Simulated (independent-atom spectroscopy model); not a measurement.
## X-ray reflectivity of Nb₂O₅ / SrTiO₃ / Rh / LiNbO₃ / GaN

Simulated: specular X-ray reflectivity by Parratt recursion with Névot-Croce roughness and Henke factors; no beam divergence or background; θ is the grazing angle of incidence, not 2θ. Photon energy 8047.8 eV; layers from the top.

```
 layer  density (g/cm³)  thickness (nm)  roughness of its top (nm)
 Nb₂O₅             3.98            31.9                       0.88
SrTiO₃              4.6            10.7                       0.69
    Rh            10.64            11.8                       0.13
LiNbO₃              4.6            9.27                       0.16
   GaN             6.15       substrate                       0.77
```

| θ (°) | log₁₀ R |
| --- | --- |
| 0.07 | -0.01 |
| 0.09 | -0.01 |
| 0.11 | -0.02 |
| 0.13 | -0.02 |
| 0.15 | -0.02 |
| 0.17 | -0.03 |
| 0.19 | -0.04 |
| 0.21 | -0.04 |
| 0.23 | -0.06 |
| 0.25 | -0.08 |
| 0.27 | -0.14 |
| 0.29 | -0.73 |
| 0.31 | -0.33 |
| 0.33 | -0.61 |
| 0.35 | -0.64 |
| 0.37 | -0.38 |
| 0.39 | -0.68 |
| 0.41 | -0.61 |
| 0.43 | -0.47 |
| 0.45 | -0.70 |
| 0.47 | -0.94 |
| 0.49 | -0.84 |
| 0.51 | -1.05 |
| 0.53 | -1.76 |
| 0.55 | -2.29 |
| 0.57 | -2.08 |
| 0.59 | -2.06 |
| 0.61 | -1.95 |
| 0.63 | -2.14 |
| 0.65 | -2.40 |
| 0.67 | -1.86 |
| 0.69 | -1.68 |
| 0.71 | -1.88 |
| 0.73 | -2.17 |
| 0.75 | -1.99 |
| 0.77 | -1.94 |
| 0.79 | -2.28 |
| 0.81 | -3.03 |
| 0.83 | -3.09 |
| 0.85 | -3.12 |
| 0.87 | -3.27 |
| 0.89 | -2.92 |
| 0.91 | -2.88 |
| 0.93 | -3.12 |
| 0.95 | -2.89 |
| 0.97 | -2.57 |
| 0.99 | -2.53 |
| 1.01 | -2.72 |
| 1.03 | -2.87 |
| 1.05 | -2.70 |

The reflectivity stays below one half from 0.29° on. Away from its ends the grid shows 10 minima deeper than 0.02 in log₁₀ R, and log₁₀ R is -2.7 at 1.05°. Above the critical angle this step would barely resolve the fastest fringes.
